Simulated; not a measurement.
With plane-wave PAW PBE, Si in the cubic phase (Fd-3m; Si on 8a, Si on 32e, Si on 96g) relaxes to a = 14.744 Å. Si on 8a has 4 nearest neighbours from 2.82 Å (tetrahedral).

It is gapped at this level: 0.54 eV (indirect). The valence maximum lies at Γ and the conduction minimum at L (4 equivalent valleys). The electron mass is 0.30, 0.54, 0.54 mₑ (principal values).

An equation-of-state fit gives a bulk modulus of 612 kbar.

The workflow started from a Materials Project entry (that database holds measured and hypothetical structures alike). Its sites differ from those of the usual phase in this space group: another stacking or structure type. The PBE relaxation kept the symmetry of its start; whether a distortion lowers the energy is not shown.

Potentials: the later of the program's two PAW sets.
